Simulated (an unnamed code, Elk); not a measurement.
**TiHg (P4/mmm): two all-electron programs compared**

```yaml
crystal:
  lattice:
    - [3.00900, 0.00000, 0.00000]
    - [0.00000, 3.00900, 0.00000]
    - [0.00000, 0.00000, 4.04100]
  atoms:
    - { symbol: Ti, position: [0.50000, 0.50000, 0.50000] }
    - { symbol: Hg, position: [0.00000, 0.00000, 0.00000] }
```

Cell and positions are as listed in the database, not relaxed. Both programs use LDA, scalar-relativistic bands, a 10×10×8 mesh for the density and a 16×16×12 mesh for the levels. Elk 11.2.3 with local patches: APW+lo, RKmax 7.5, extra and conduction local orbitals on the fine mesh. The unnamed code: LAPW with a basis error target of 1 meV/atom.

Question: How do the interband spectra along x compare, as means of ε₂ over windows of 3 eV (independent particles; Gaussian lines of σ = 0.15 eV in the unnamed code, Lorentzian lines of half width 0.14 eV in Elk)?

Answer: 

```json
{"window (eV)": "3 to 6", "Elk": "11.36", "unnamed code": "11.78", "unnamed code/Elk": "1.04"}
{"window (eV)": "6 to 9", "Elk": "3.66", "unnamed code": "3.58", "unnamed code/Elk": "0.98"}
{"window (eV)": "9 to 12", "Elk": "1.41", "unnamed code": "1.32", "unnamed code/Elk": "0.94"}
{"window (eV)": "12 to 15", "Elk": "0.96", "unnamed code": "0.93", "unnamed code/Elk": "0.97"}
{"window (eV)": "15 to 18", "Elk": "1.05", "unnamed code": "1.06", "unnamed code/Elk": "1.01"}
{"window (eV)": "18 to 21", "Elk": "1.00", "unnamed code": "1.00", "unnamed code/Elk": "1.00"}
{"window (eV)": "21 to 24", "Elk": "0.99", "unnamed code": "1.00", "unnamed code/Elk": "1.01"}
{"window (eV)": "24 to 27", "Elk": "0.70", "unnamed code": "0.69", "unnamed code/Elk": "0.99"}
```

Lorentzian tails move some weight between windows, most of all next to a gap or a strong peak.

Caveats: no spin-orbit coupling on heavy atoms; filled d bands lie too high at this level, so their transitions start too early; these sums move with the mesh, by several per cent and more for small sheets; Fermi surface not resolved by the mesh.

Wall time of the runs with 2 atoms in the input: LDA band structure in the unnamed code, 5.4 min on one thread of Arm Neoverse V2. The hosts were shared, and the unnamed code was a development build.
